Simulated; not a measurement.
Bi:
```xyz
2
Lattice="2.2627 1.3064 3.8829 -2.2627 1.3064 3.8829 0.0000 -2.6128 3.8829" Properties=species:S:1:pos:R:3 pbc="T T T"
Bi     0.0000     0.0000     2.7571
Bi     0.0000     0.0000     8.8915
```

Relaxed with PBEsol. Special points in fractions of this cell's reciprocal vectors: Γ (0.000, 0.000, 0.000); T (0.500, 0.500, 0.500); H2 (0.758, 0.242, 0.500); H0 (0.500, -0.242, 0.242); L (0.500, 0.000, 0.000); S0 (0.371, -0.371, 0.000); S2 (0.629, 0.000, 0.371); F (0.500, 0.000, 0.500).

Task: List the band energies nearest the Fermi level at these points for the unnamed program at the PBEsol with spin–orbit coupling level (PAW).

Result: In eV from the Fermi level; about four levels below and three above (degenerate sets whole), none deeper than 8.9 eV; points with the same levels are listed once.

```tsv
k	below	above
Γ	-0.70 -0.70 -0.50 -0.50	1.06 1.06 3.55 3.55
T	-1.77 -1.77 -1.38 -1.38	0.16 0.16 0.25 0.25
H2	-4.27 -4.27 -0.42 -0.42	0.58 0.58 4.83 4.83
L	-1.80 -1.80 -0.09 -0.09	0.02 0.02 0.70 0.70
S0	-3.28 -3.28 -2.03 -2.03	2.24 2.24 3.82 3.82
F	-3.87 -3.87 -2.47 -2.47	2.36 2.36 4.02 4.02
```

Space group R-3m (A7 (α-As type)). The cell was relaxed with PBEsol under the symmetry of its start; of distortions, only those at the zone centre were tested. The Fermi level of a semimetal is unsure by some 0.05 eV on such meshes.

Potentials: the earlier of the program's two PAW sets. The files were generated under PBE; for other functionals the program regenerates the frozen cores, and for LDA and PBEsol the local potential too.
